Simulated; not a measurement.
**PtSe2 at a changed volume: Electric field gradients**

The cell is a structure deposited in the COD, relaxed with PBE at fixed cell and then changed (volume scaled by 1.06, ions relaxed).

```
CELL_PARAMETERS angstrom
3.80091 0.00000 0.00000
-1.90046 3.29169 0.00000
0.00000 0.00000 5.12998
ATOMIC_POSITIONS crystal
Pt 0.00000 0.00000 0.00000
Se 0.33333 0.66667 0.24910
Se 0.66667 0.33333 0.75090
```

Sites (sets of like atoms) are named by element and the number of their first atom in this list.

Level of theory: DFT, PBE, plane waves and PAW, scalar-relativistic, 420 eV cutoff, Γ-centred 14×14×9 k-points, Fermi–Dirac smearing 0.05 eV.

Conventions: |V_zz| ≥ |V_yy| ≥ |V_xx|, η = (V_xx − V_yy)/V_zz, C_Q = eQV_zz/h.

| site | atoms (order as listed) | first shell | V_zz (10²¹ V/m²) | η | C_Q (MHz) |
| --- | --- | --- | --- | --- | --- |
| Pt | 1 | 6 Se at 2.54 Å | 6.82 | 0.00 | – |
| Se | 2, 3 | 3 Pt at 2.54 Å | -5.27 | 0.00 | – |

An axis of threefold or higher order runs through Pt and Se, so V_zz lies along it and η is zero.

Pt, Se have no stable isotope with a ground-state quadrupole moment in the table, so no C_Q is given.

The run finds no gap above 0.1 eV (a metal, or nearly one), so the gradients can move by 10 % or more with the k-mesh. Spin–orbit coupling is left out, which by the program's warning shifts gradients at and beside heavy atoms such as Pt by some per cent, and by up to a factor of two. Semilocal functionals make gaps too small and can close them, so the real compound need not be a metal.

The relaxation (4 steps) took 38 s of wall time (38 s of CPU time) and 0.69 GiB at its peak, on 1 thread of Intel Xeon Platinum 8488C (Sapphire Rapids) (x86_64; 16 cores open to the job, memory cap 3.0 GiB, no GPU), a shared host with a load of 0.3 a core.
